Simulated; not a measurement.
CsSnBr3:
```xyz
5
Lattice="5.8193 0.0000 0.0000 0.0000 5.8193 0.0000 0.0000 0.0000 5.8193" Properties=species:S:1:pos:R:3 pbc="T T T"
Cs     0.0000     0.0000     0.0000
Sn     2.9096     2.9096     2.9096
Br     0.0000     2.9096     2.9096
Br     2.9096     2.9096     0.0000
Br     2.9096     0.0000     2.9096
```

Relaxed with r²SCAN. Special points in fractions of this cell's reciprocal vectors: Γ (0.000, 0.000, 0.000); X (0.000, 0.500, 0.000); M (0.500, 0.500, 0.000); R (0.500, 0.500, 0.500).

**Question.** List the band energies nearest the valence-band maximum at these points for the unnamed program at the r²SCAN level (PAW).

**Answer.** In eV from the valence-band maximum; about four levels below and three above (degenerate sets whole), none deeper than 8.9 eV; points with the same levels are listed once.

```json
[
 {"k": "Γ", "below": "-3.43 -3.43 -3.43 -3.29 -3.29 -3.29", "above": "2.51 3.40 3.40"},
 {"k": "X", "below": "-3.56 -3.41 -3.41 -2.20", "above": "1.61 3.93 4.48"},
 {"k": "M", "below": "-3.68 -3.68 -2.92 -1.07", "above": "1.14 1.14 4.15"},
 {"k": "R", "below": "-2.91 -2.91 -2.91 0.00", "above": "0.61 0.61 0.61"}
]
```

Space group Pm-3m (cubic perovskite). The r²SCAN relaxation kept the symmetry of its start; of distortions, only those at the zone centre were tested. Scalar-relativistic: spin–orbit coupling is off unless named, which matters more the heavier the elements.

Potentials: the later of the program's two PAW sets.
